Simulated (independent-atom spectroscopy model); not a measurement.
# X-ray reflectivity of InP / Cu / Si

Model calculation of the specular X-ray reflectivity by Parratt recursion with Névot-Croce roughness and Henke factors; no beam divergence or background; θ is the grazing angle of incidence, not 2θ. Photon energy 8047.8 eV; layers from the top.

```
layer  density (g/cm³)  thickness (nm)  roughness of its top (nm)
  InP              4.6            49.5                       0.39
   Cu             8.67            1.94                       0.12
   Si             2.33       substrate                       0.65
```

(θ (°), log₁₀ R): (0.070, -0.02), (0.090, -0.02), (0.110, -0.03), (0.130, -0.04), (0.150, -0.04), (0.170, -0.05), (0.190, -0.06), (0.210, -0.07), (0.230, -0.09), (0.250, -0.12), (0.270, -0.17), (0.290, -0.31), (0.310, -0.60), (0.330, -0.98), (0.350, -0.97), (0.370, -1.21), (0.390, -1.61), (0.410, -1.23), (0.430, -1.64), (0.450, -2.11), (0.470, -1.49), (0.490, -1.68), (0.510, -3.01), (0.530, -1.89), (0.550, -1.70), (0.570, -2.25), (0.590, -2.96), (0.610, -1.95), (0.630, -1.95), (0.650, -2.74), (0.670, -2.81), (0.690, -2.10), (0.710, -2.16), (0.730, -3.03), (0.750, -2.89), (0.770, -2.26), (0.790, -2.32), (0.810, -3.14), (0.830, -3.08), (0.850, -2.43)

The reflectivity stays below one half from 0.29° on. Away from its ends the grid shows 7 minima deeper than 0.02 in log₁₀ R, and log₁₀ R is -2.4 at 0.85°.
